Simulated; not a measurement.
## Mg3Pa in the AuCu3-type structure

Computed with an electronic-structure code (plane waves, PAW, 420 eV cutoff): PBE+U (U_eff = 3 eV on Pa 5f), scalar-relativistic, collinear spin, 3×5×5 k-mesh, Gaussian smearing of 0.05 eV. The datasets are the program's generated set soft_2.

```yaml
crystal:
  lattice:
    - [9.38658, 0.00000, 0.00000]
    - [0.00000, 4.69329, 0.00000]
    - [0.00000, 0.00000, 4.69329]
  atoms:
    - { symbol: Pa, position: [0.00000, 0.00000, 0.00000] }
    - { symbol: Mg, position: [0.00000, 0.50000, 0.50000] }
    - { symbol: Mg, position: [0.25000, 0.50000, 0.00000] }
    - { symbol: Mg, position: [0.25000, 0.00000, 0.50000] }
    - { symbol: Pa, position: [0.50000, 0.00000, 0.00000] }
    - { symbol: Mg, position: [0.50000, 0.50000, 0.50000] }
    - { symbol: Mg, position: [0.75000, 0.50000, 0.00000] }
    - { symbol: Mg, position: [0.75000, 0.00000, 0.50000] }
```

The start was a prototype's sites filled with these elements, not a measured cell.

Starting moments: Pa 1.4 μB on each such atom, all parallel.

The run ends ferromagnetic, with site spin moments Pa 1.30; Mg 0.11, 0.09 μB.

The cell above (space group Pm-3m at a tolerance of 0.05 Å) comes from a relaxation within its symmetry on a finer mesh. All atoms were then moved at random (spread 0.10 Å) and the cell was relaxed without symmetry at fixed volume.

Question: What does it relax into?

Answer: Nothing lower is found: the energy ends 0.5 meV/atom under the undisturbed cell, though at a tolerance of 0.05 Å the end reads as P4/mmm, so the landscape is flat or the relaxation stopped short. The test covers only distortions that fit this cell.

step (a selection, trial steps included), E − E(end) (meV/atom) and a bar:
```
        1       57.5 ##############################
        2       11.6 ######
        3        0.2 
        4        0.2 
        5        2.6 #
        6        0.1 
        7        0.1 
        8        0.0 
        9        0.0
```

Open d and f shells can converge to several self-consistent states; this is the one that the run reached. For elements this heavy, spin–orbit coupling would shift levels and gaps; it isn't included here. Site moments are of spin, integrated over atomic spheres. A U this large suits insulating oxides and halides; in metallic or weakly ionic compounds it tends to overlocalise the f shell and to swell the cell, often by several per cent. Moments, order and f weight that it makes in a metal aren't predictions. No antiparallel order was tried. The k-mesh is coarse, so small energy differences aren't converged.

Wall-clock times with 8 atoms in the input, where recorded: PBE+U single point, 2.3 min; PBE+U fixed-volume relaxation, 33 min. They ran on 2 threads (processor not recorded). This isn't a like-for-like benchmark. The program was a development build.
